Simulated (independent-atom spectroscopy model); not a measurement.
Calculated: angle-resolved photoelectron peak ratio of a uniform film on a substrate, with effective attenuation lengths from TPP-2M inelastic mean free paths (nominal band gaps) corrected for elastic scattering by the single-scattering albedo, Dirac-Hartree-Slater cross sections, magic-angle geometry in the dipole approximation. Angles are from the surface normal. Film MgF₂ (3.08 g/cm³) on Si (2.33 g/cm³), photon energy 9251.7 eV, peaks Mg 1s (film) and Si 1s (substrate).

Attenuation lengths: 15.6 nm for the film peak in the film, 14.7 nm for the substrate peak in the film and 12.1 nm in the substrate.

Q: The model is R = R∞·[1 − exp(−d/(L_f cos θ))]/exp(−d/(L_s cos θ)), with L_f and L_s the lengths of the film and substrate peaks in the film, and R∞ = 0.4159 the ratio of the two bulk signals. How thick is the film?

```
emission angle (°)  film/substrate ratio
                 0                0.0451
                10                0.0458
                20                0.0481
                30                0.0525
                40                0.0599
                45                0.0653
                50                0.0724
                55                0.0821
```

A: d = 1.6 nm. At normal emission 1 − exp(−d/L_f) = 0.0972 and exp(−d/L_s) = 0.897, which gives R ≈ 0.0451.
